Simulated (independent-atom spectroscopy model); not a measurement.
## Angle-resolved photoemission from 0.97 nm IrO₂ on Al₂O₃

Model calculation of the angle-resolved photoelectron peak ratio of a uniform film on a substrate, with effective attenuation lengths from TPP-2M inelastic mean free paths (nominal band gaps) corrected for elastic scattering by the single-scattering albedo, Dirac-Hartree-Slater cross sections, magic-angle geometry in the dipole approximation. Angles are from the surface normal. Film IrO₂ (10.53 g/cm³) on Al₂O₃ (3.95 g/cm³), photon energy 1486.7 eV, peaks Ir 4d5/2 (film) and Al 2s (substrate).

Attenuation lengths: 1.39 nm for the film peak in the film, 1.56 nm for the substrate peak in the film and 2.81 nm in the substrate.

The ratio is R = R∞·[1 − exp(−d/(L_f cos θ))]/exp(−d/(L_s cos θ)), with L_f and L_s the first two lengths and R∞ = 4.321 the ratio of the bulk signals, which holds the third.

```tsv
emission angle (°)	film/substrate ratio
0	4.05
10	4.13
20	4.39
30	4.91
40	5.82
45	6.54
50	7.54
55	9.01
```
